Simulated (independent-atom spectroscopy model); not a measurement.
Y₂GeRh₃: calculated X-ray and electron spectroscopy data

Density 8.749 g/cm³ (from a DFT-relaxed cell); formula mass 559 g/mol; mass fractions Y 31.8 %, Ge 13.0 %, Rh 55.2 %.

**Photoelectron survey.** Simulated survey. Each area is atoms × Dirac-Hartree-Slater cross section × dipole angular factor (unpolarised light) × TPP-2M mean free path, with flat transmission and tabulated elemental binding energies, so there are no chemical shifts. The TPP-2M gap parameter is set to 0, which shortens the paths if the solid is an insulator. Listed are full shells bound by more than 14 eV, with kinetic energy above 150 eV and area above 1 % of the strongest (a doublet is listed only if both partners pass the cuts on binding and kinetic energy, and then whole if its stronger partner passes 1 %); Auger lines and the 2s levels of N, O and F are left out, and shallow levels are bands in real solids.

Conditions: photon energy 1486.7 eV, 60° between source and analyser.

Peaks as binding energy (eV) (assignment, relative intensity): 23.1 (Y 4p3/2, 5.8), 24.4 (Y 4p1/2, 3.0), 29.2 (Ge 3d5/2, 3.9), 29.8 (Ge 3d3/2, 2.7), 43.8 (Y 4s, 3.2), 47.3 (Rh 4p3/2, 16.8), 50.5 (Rh 4p1/2, 8.6), 81.4 (Rh 4s, 8.1), 120.8 (Ge 3p3/2, 11.1), 124.9 (Ge 3p1/2, 5.7), 155.8 (Y 3d5/2, 31.0), 157.7 (Y 3d3/2, 21.4), 180.1 (Ge 3s, 5.7), 298.8 (Y 3p3/2, 39.7), 307.2 (Rh 3d5/2, 100.0), 310.6 (Y 3p1/2, 20.2), 311.9 (Rh 3d3/2, 68.9), 392.0 (Y 3s, 16.1), 496.5 (Rh 3p3/2, 79.4), 521.3 (Rh 3p1/2, 39.2), 628.1 (Rh 3s, 27.8), 1217.0 (Ge 2p3/2, 35.6), 1248.1 (Ge 2p1/2, 17.1).

**X-ray fluorescence.** Calculated with the Sherman equation for a thick sample under monochromatic light: primary fluorescence only, ideal detector. Only a fixed set of main lines is modelled (Kα, Kβ; from Sc Lℓ, Lη, Lα, Lβ1-4,6,15, Lγ1-3; from Gd Mα and Mβ, which are rough), and Siegbahn partners within 80 eV are merged at their weighted mean. Lines under 1 keV or 0.3 % are left out.

Conditions: 59.54 keV photons, incidence 30°, take-off 60° from the surface.

```
energy (keV)  assignment  relative intensity  depth (μm)
       9.876    Ge Kα1,2                 4.3          10
      10.980    Ge Kβ1,3                0.80          14
      14.933     Y Kα1,2                49.0          21
      16.734     Y Kβ1,3                10.1          27
      17.013       Y Kβ2                 1.4          28
      20.074      Rh Kα2                52.0          23
      20.216      Rh Kα1               100.0          23
      22.715    Rh Kβ1,3                34.3          30
      23.172      Rh Kβ2                 5.9          31
```

The depth is the 1/e sampling depth of each line in this geometry.

**Core-loss edges.** Simulated for a thin specimen: atoms × partial cross section (first Born approximation, Dirac-Hartree-Slater continuum), single scattering, no white lines or giant resonances. Listed are K, p, d and f edges from 35 to 3200 eV; where a pair is split by more than 0.35 of the window only the lower edge is given, and overlap of windows is ignored.

Conditions: 80 keV beam, collection semi-angle 50 mrad, window 50 eV.

```
edge (eV)  assignment  relative intensity  cross section (b)
       47     Rh N2,3               100.0             133000
      121     Ge M2,3                 3.7              14700
      156      Y M4,5                18.5              36900
      299      Y M2,3                 2.7               5350
      307     Rh M4,5                 8.1              10800
      496       Rh M3                 1.2               1650
     1217       Ge L3                0.14                540
     2080        Y L3               0.073                145
     3004       Rh L3               0.036               48.0
```

**Electron mean free paths.** Calculated: TPP-2M for λ, Dirac partial waves of free atoms for elastic scattering, and the effective attenuation length L = λ(1 − 0.738 ω), ω being the single-scattering albedo. The TPP-2M gap parameter is set to 0, which shortens the paths if the solid is an insulator. Both formulas are extrapolated above 2 keV.

TPP-2M valence count per formula unit: 37; free-electron plasmon energy 21.9 eV.

```
energy (eV)  inelastic λ (nm)  elastic (nm)  transport (nm)  albedo  attenuation length (nm)
        200             0.617         0.308           0.978   0.387                    0.441
        253             0.699         0.350            1.11   0.386                    0.500
        784              1.47         0.635            2.92   0.334                     1.11
       1200              2.01         0.794            4.81   0.295                     1.58
       1400              2.27         0.863            5.82   0.280                     1.80
       2000              2.99          1.05            9.24   0.245                     2.45
       5000              6.27          1.82            33.9   0.156                     5.55
       8000              9.27          2.47            69.3   0.118                     8.46
```
